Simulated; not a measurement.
YP:
```
YP
1.0
    0.00000     2.83514     2.83514
    2.83514     0.00000     2.83514
    2.83514     2.83514     0.00000
Y P
1 1
Direct
  0.00000   0.00000   0.00000
  0.50000   0.50000   0.50000
```

Relaxed with PBE.

Q: Map the electron localisation function on the plane through (0.000, 0.000, 0.000) spanned by u = [1, 0, 0] and v = [0, 1, -1] in lattice vectors, from plane-wave PAW PBE.

A: x is the fraction of u, y of v (the angle between them is 90°; rows are the nearest grid lines); atoms in the plane: Y at (0.00, 0.00), P at (0.50, 0.50).
```
y \ x  0.000  0.100  0.200  0.250  0.350  0.450  0.550  0.650  0.750  0.800  0.900   1.00
-----  -----  -----  -----  -----  -----  -----  -----  -----  -----  -----  -----  -----
1.00   0.326  0.776  0.802  0.471  0.060  0.146  0.146  0.060  0.471  0.802  0.776  0.326
0.900  0.776  0.861  0.697  0.306  0.132  0.395  0.395  0.132  0.306  0.697  0.861  0.776
0.850  0.857  0.852  0.481  0.191  0.301  0.638  0.638  0.301  0.191  0.481  0.852  0.857
0.750  0.476  0.303  0.179  0.325  0.762  0.833  0.833  0.762  0.325  0.179  0.303  0.476
0.700  0.119  0.111  0.318  0.591  0.831  0.830  0.830  0.831  0.591  0.318  0.111  0.119
0.600  0.090  0.265  0.728  0.819  0.791  0.206  0.206  0.791  0.819  0.728  0.265  0.090
0.550  0.146  0.395  0.780  0.833  0.686  0.005  0.005  0.686  0.833  0.780  0.395  0.146
0.450  0.146  0.395  0.780  0.833  0.686  0.005  0.005  0.686  0.833  0.780  0.395  0.146
0.400  0.090  0.265  0.728  0.819  0.791  0.206  0.206  0.791  0.819  0.728  0.265  0.090
0.300  0.119  0.111  0.318  0.591  0.831  0.830  0.830  0.831  0.591  0.318  0.111  0.119
0.250  0.476  0.303  0.179  0.325  0.762  0.833  0.833  0.762  0.325  0.179  0.303  0.476
0.150  0.857  0.852  0.481  0.191  0.301  0.638  0.638  0.301  0.191  0.481  0.852  0.857
0.100  0.776  0.861  0.697  0.306  0.132  0.395  0.395  0.132  0.306  0.697  0.861  0.776
0.000  0.326  0.776  0.802  0.471  0.060  0.146  0.146  0.060  0.471  0.802  0.776  0.326
```

The density is the valence pseudo-density with augmentation charge, so density and ELF within about 1 Å of a nucleus are not all-electron values.

Space group Fm-3m (rock salt). The workflow started from a Materials Project entry (that database holds measured and hypothetical structures alike); the Crystallography Open Database files this formula in space group No. 225, but the cells were not matched. Its standing as an ambient phase is unchecked. The PBE relaxation kept the symmetry of its start; of distortions, only those at the zone centre were tested. No spin polarisation was allowed.

Potentials: the later of the program's two PAW sets.
